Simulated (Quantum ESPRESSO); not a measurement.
## Electric field gradients in NaBH₄

```xyz
12
Lattice="4.2763 0.0000 0.0000 0.0000 4.2763 0.0000 0.0000 0.0000 5.7988" Properties=species:S:1:pos:R:3 pbc="T T T"
Na     2.1382     2.1382     2.8994
Na     0.0000     0.0000     0.0000
B      2.1382     2.1382     0.0000
B      0.0000     0.0000     2.8994
H      4.2396     0.9973     2.1994
H      0.9973     0.0367     3.5994
H      0.0367     3.2790     2.1994
H      3.2790     4.2396     3.5994
H      2.1015     1.1409     0.7000
H      3.1354     2.1015     5.0988
H      2.1749     3.1354     0.7000
H      1.1409     2.1749     5.0988
```
The cell comes from the Materials Project (a computed structure). It is NaBH4 in P-42₁c; whether this form has been observed was not checked. Stability against distortions was not tested.

Principal values are ordered |Vxx| ≤ |Vyy| ≤ |Vzz|, η = (Vxx − Vyy)/Vzz, and C_Q = eQVzz/h is given by its size. Cores are frozen. Against all-electron runs on small test molecules, this scheme's |Vzz| missed by −3 to +1 % on H. Na had no test against all-electron runs.

Quadrupole moments taken as inputs (sizes, barn, from the tables of PySCF and pymatgen): ²³Na 0.104, ¹¹B 0.0406, ²H 0.00286.

Question: What do the calculations give at each independent site (field gradients by the PAW reconstruction of the field gradient on a scalar-relativistic PBE ground state (a modified build of Quantum ESPRESSO, JTH datasets), 30 Ha, k-mesh 5×5×4 through Γ)?

Answer: 
```
site                            site symmetry  Vzz (10²¹ V/m²)   η_Q       ∣C_Q∣ (MHz)
------------------------------  -------------  ---------------  ----  ----------------
Na (atoms 1, 2)                            -4            -0.37  0.00       0.92 (²³Na)
B (atoms 3, 4)                             -4        under 0.2     –  under 0.19 (¹¹B)
H (atoms 5, 6, 7, 8, 9, 10, …)              1             1.77  0.02         0.12 (²H)
```
